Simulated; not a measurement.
Problem. Name crystals whose computed values (r²SCAN in a plane-wave PAW code) fall in these windows: B₀ by P(V) fit (GPa) 38 to 51; G_Hill (GPa) 45 to 59.

Solution. 

```json
[
 {"crystal": "B2O3, P3_121 (B on 6c, O on 6c, O on 3a)", "B₀ by P(V) fit (GPa)": "42.5", "G_Hill (GPa)": "50.4"}
]
```
Others may fit too.

Standing as an ambient phase not checked: B2O3, P3_121 (B on 6c, O on 6c, O on 3a). The cell was relaxed under the symmetry of its start.

Potentials: the earlier of the program's two PAW sets.
